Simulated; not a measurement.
Pb$_{2}$SeS:
```xyz
4
Lattice="2.1222 1.2252 6.9292 -2.1222 1.2252 6.9292 0.0000 -2.4505 6.9292" Properties=species:S:1:pos:R:3 pbc="T T T"
Pb     0.0000     0.0000    15.6585
Pb     0.0000     0.0000     5.1291
Se     0.0000     0.0000     0.0000
S      0.0000     0.0000    10.3938
```

Relaxed with PBEsol. Special points in fractions of this cell's reciprocal vectors: Γ (0.000, 0.000, 0.000); T (0.500, 0.500, 0.500); H2 (0.812, 0.188, 0.500); H0 (0.500, -0.188, 0.188); L (0.500, 0.000, 0.000); S0 (0.344, -0.344, 0.000); S2 (0.656, 0.000, 0.344); F (0.500, 0.000, 0.500).

**Question.** List the band energies nearest the valence-band maximum at these points for DFT-PBEsol with PAW potentials.

**Answer.** In eV from the valence-band maximum; about four levels below and three above (degenerate sets whole), none deeper than 8.9 eV; points with the same levels are listed once.

```tsv
k	below	above
Γ	-2.09 -1.55 -1.55 0.00	0.18 1.72 1.72
T	-1.67 -1.67 -1.17 -1.17	2.17 2.20 2.86 2.86
H2	-3.13 -2.95 -1.65 -1.65	2.29 2.32 3.45
L	-2.96 -2.56 -2.27 -2.27	2.77 2.84 3.65
S0	-3.60 -2.65 -2.13 -0.96	1.59 2.73 3.42
F	-3.44 -1.68 -1.65 -0.01	0.17 1.73 1.74
```

Space group R-3m. The workflow started from a Materials Project entry (that database holds measured and hypothetical structures alike); the Crystallography Open Database copy checked does not list it. Whether it is the stable phase at ambient conditions was not checked. The PBEsol relaxation kept the symmetry of its start; whether a distortion lowers the energy is not shown. Scalar-relativistic: spin–orbit coupling is off unless named, which matters more the heavier the elements.

Potentials: the later of the program's two PAW sets.
